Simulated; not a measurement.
Computed with an electronic-structure code, DFT PBE, scalar-relativistic, plane waves, PAW. All cells share a 420 eV cutoff and Γ-centred k meshes spaced at most about 0.3 Å⁻¹ (about 0.25 or finer for metals, 2π included). No spin polarisation.

All energies are static (0 K, no zero-point motion).

Question: Order these relaxed structures of KSe3 by energy, lowest first, with the energy over the lowest of them.
A. Space group P6_3/mmc (No. 194), hexagonal, a = 5.503 Å, c = 10.290 Å. Around K lie 3 Se at 3.18 Å, 6 Se at 3.38 Å and 2 Se at 3.99 Å; around Se on a site of symmetry -6m2 lie 3 K at 3.18 Å and 6 Se at 3.38 Å; around Se on a site of symmetry 3m lie 1 Se at 2.30 Å, 3 K at 3.38 Å, 3 Se at 3.38 Å and 1 K at 3.99 Å.
B. Space group Pm-3m (No. 221), cubic, a = 4.556 Å. K has 12 Se at 3.22 Å; around Se lie 4 K at 3.22 Å and 8 Se at 3.22 Å.
C. Space group P6/mmm (No. 191), hexagonal, a = 5.032 Å, c = 6.163 Å. Around K lie 2 Se at 3.08 Å; Se on a site of symmetry -6m2 is surrounded by 6 Se at 2.90 Å; Se on a site of symmetry 6/mmm is surrounded by 6 Se at 2.90 Å and 2 K at 3.08 Å.

Answer: C (0 meV/atom), B (116 meV/atom), A (193 meV/atom). Counting Se atoms around K (those within 1.25 times the shortest such distance or 1.15 times the sum of covalent radii): C has K 2; B has K 12; A has K 9. A holds Se–Se pairs (shortest 2.30 Å) (bonds between like non-metal atoms; other contacts aren't counted). All come from invented guesses.

In P6/mmm, Pm-3m an odd number of electrons in the primitive cell allows no gap without spin; a larger cell or a magnetic state could open one. A magnetic state wasn't ruled out in cells without spin, among them P6/mmm, Pm-3m, P6_3/mmc. Cells relaxed within their symmetry can be saddle points. Some structure types and database cells were kept out of the candidates from the start, so a known form may be missing.
